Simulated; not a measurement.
Input file for the unnamed code:

Unnamed-code input:
```yaml
crystal:
  lattice:
    - [-1.5646654645, 1.5646654645, 1.5646654645]
    - [1.5646654645, -1.5646654645, 1.5646654645]
    - [1.5646654645, 1.5646654645, -1.5646654645]
  atoms:
    - { symbol: Mo, position: [0.0, 0.0, 0.0] }
kpoints:
  mp_grid: { grid: [18, 18, 18] }
  band_path:
    path:
      - [[0.0, 0.0, 0.0], [0.5, -0.5, 0.5], [0.0, 0.0, 0.5], [0.0, 0.0, 0.0], [0.25, 0.25, 0.25], [0.5, -0.5, 0.5]]  # Γ-H-N-Γ-P-H
      - [[0.25, 0.25, 0.25], [0.0, 0.0, 0.5]]  # P-N
    npoints: 18
basis: { xc_grid: 2 }
hamiltonian:
  xc: pbesol
  pseudopotentials: { kind: paw }
scf:
  n_extra_bands: 8
  convergence: { dr2_threshold: 0.0000000001 }
  occupations: { method: gaussian, width: 0.1 }
checkpoint: { write: metal.run }
output:
  forces: true
  stress: true
  eigenvalues: true
  cutoff_correction: 700 eV
  dos:
    e_range: [-15.0, 12.0]
    de: 0.05
    nscf_kmesh: { grid: [28, 28, 28] }
    projected: { site_lists: { cell: [Mo] } }
```

Output (shortened):

```
Pseudopotentials: kind: paw
Pseudopotential: Mo, paw, valence charge 14
Functional definition: PBEsol
Crystal: 1 atoms, lattice volume = 15.322 Å³
Basis set: ecut = 420 eV, 321 PW (Γ), exchange–correlation on 40×40×40 points (8 copies of the dense FFT grid, shifted against one another)
Bands: 15, of which v1, the nominal top of the filled ones, is band 7 counted from 1 (6 counted from 0)
Symmetry: 48 space group operations
Space group: Im-3m (ITA 229), of the structure as read, at distance tolerance 2.5e-5 Å
k-points: 195 of 5832
PAW frozen core: Mo, regenerated for the run's functional, and the local potential with it
Initial wavefunctions: pseudopotential atomic-orbital guess
Eigensolver: davidson
Functional: x = pbesol(κ = 0.804, μ = 0.12345679012345678), c = pbesol(β = 0.046)
SCF iter   1: F=—  HF=-4897.471231 eV  |F-HF|=—  |Δ(HF+E_count)|=         —  Δρ=5.92e-3  dr2=3.49e-3  ethr=1.77e-3  ⟨swp⟩=5.2  Hψ=15925  notcnv=0  defer=8
all-band conjugate gradients solve this SCF's bands
preconditioner: auto → none
SCF iter   2: F=—  HF=-4897.469900 eV  |F-HF|=—  |Δ(HF+E_count)|=   1.33e-3  Δρ=2.29e-3  dr2=2.30e-4  ethr=2.49e-5  ⟨swp⟩=2.3  Hψ=5386  notcnv=0  defer=46
SCF iter   3: F=—  HF=-4897.469869 eV  |F-HF|=—  |Δ(HF+E_count)|=   3.10e-5  Δρ=7.56e-4  dr2=2.24e-5  ethr=1.64e-6  ⟨swp⟩=1.0  Hψ=2528  notcnv=0  defer=46
SCF iter   4: F=—  HF=-4897.469868 eV  |F-HF|=—  |Δ(HF+E_count)|=   1.69e-7  Δρ=4.54e-5  dr2=7.28e-8  ethr=1.60e-7  ⟨swp⟩=1.0  Hψ=2541  notcnv=0  defer=46
SCF iter   5: F=—  HF=-4897.469868 eV  |F-HF|=—  |Δ(HF+E_count)|=   5.02e-8  Δρ=5.01e-6  dr2=2.09e-9  ethr=5.20e-10  ⟨swp⟩=2.5  Hψ=3783  notcnv=0  defer=46
SCF iter   6: F=-4897.469868 eV  HF=-4897.469868 eV  |F-HF|=5.46e-12  |Δ(HF+E_count)|=  5.30e-10  Δρ=3.19e-7  dr2=1.24e-11  ethr=1.00e-12  ⟨swp⟩=7.6  Hψ=11242  notcnv=0
SCF 1 converged in 6 iterations: F = -4897.469868 eV  dr2 = 1.24e-11
NSCF: frozen V_eff on 110 k-points
NSCF: frozen V_eff on 624 k-points
SCF converged after 6 iterations
Free energy (F): -4897.469868 eV
Harris-Foulkes:  -4897.469868 eV  (|F-HF|=5.46e-12)
Internal energy: -4897.467531 eV  (E = F + TS)
E sigma→0 (E₀):  -4897.468700 eV
Entropy (-TS):   -0.002337 eV (-2.337 meV/atom)
Estimated correction to a cutoff of 700 eV: -0.000770 eV
Fermi energy:    21.485414 eV
--- Per-component energies (eV) ---
  E_band       = -49.684197
  E_kinetic    = 441.627939
  E_local      = -770.611890  (includes V_loc(G=0)·N_el)
  E_nonlocal   = 144.563882
  E_hartree    = 254.407293
  E_xc         = -182.721521
  E_vxc        = -228.892910  (∫ρ·V_xc dr)
  E_paw        = -3143.837840  (= ΣΔE_a)
  E_vpaw       = -145.185948  (= ΣTr[D̂ρ^β])
  E_aug_tail   = 0.000041  (compensation charges beyond the density's cutoff)
  E_ewald      = -1641.104735
  E_core_change = 0.209299  (= ΣΔE_core)
  E_smearing   = -0.002337  (= −TS)
  E_closure    =  0.000000  (closes the sum)
  Σ components = -4897.469868   (vs F -4897.469868, Δ=0.00e0)
  [band-id]    e_kinetic+e_local+e_nonlocal+2·e_hartree+e_vxc+e_vpaw+e_augmentation_tail = -49.684298   (vs E_band -49.684197, Δ=-1.01e-4)
--- Forces (eV/Å), atoms counted from 1 ---
  atom   1  Mo     0.00000000     0.00000000     0.00000000
  max |Σ_I F_I| component: 0.0 eV/Å
--- Stress (GPa, compression-positive) ---
       -0.002383       0.000000       0.000000
        0.000000      -0.002383       0.000000
        0.000000       0.000000      -0.002383
  P = ⅓ Tr σ = -0.0024 GPa (-0.024 kbar)
  The stress holds the Pulay correction. Without it, at fixed plane waves, as pw.x and ABINIT print it: P = -0.0307 GPa
  The stress includes an estimate of the error left by incomplete SCF convergence (largest component 0.0005 GPa).
--- Band table (eV; the first three rows and the last of 195) ---
  k-point 0: bands = ["-39.7360", "-12.9679", "-12.9679", "-12.9679", "14.1274", "20.0601", "20.0601", "20.0601", "23.1456", "23.1456", "36.1567", "36.1567", "36.1567", "48.0638", "48.0638"]
  k-point 1: bands = ["-39.7275", "-13.0166", "-12.9828", "-12.9683", "14.2679", "19.9798", "20.0473", "20.1925", "23.0247", "23.1475", "36.2637", "36.3900", "36.4426", "46.8242", "47.6294"]
  k-point 2: bands = ["-39.7029", "-13.1556", "-13.0256", "-12.9694", "14.6682", "19.7570", "19.9907", "20.5842", "22.7600", "23.1586", "36.5235", "37.0697", "37.1608", "45.0611", "46.6144"]
  k-point 194: bands = ["-39.2455", "-13.9989", "-13.9989", "-13.9989", "15.8464", "15.8464", "25.5851", "25.5851", "25.5851", "30.6275", "30.6275", "30.6275", "41.4200", "42.5728", "42.5728"]
  band table: 15 of 15 bands, residual norms ≤ 1.0e-3 eV
```

Cost: very roughly 13 core-seconds on shared cores.

The PBEsol relaxation kept the symmetry of its start. No spin polarisation was allowed. Spin–orbit coupling is left out wherever it is not named.

Potentials: the later of the program's two PAW sets.

The unnamed code is a plane-wave DFT program.
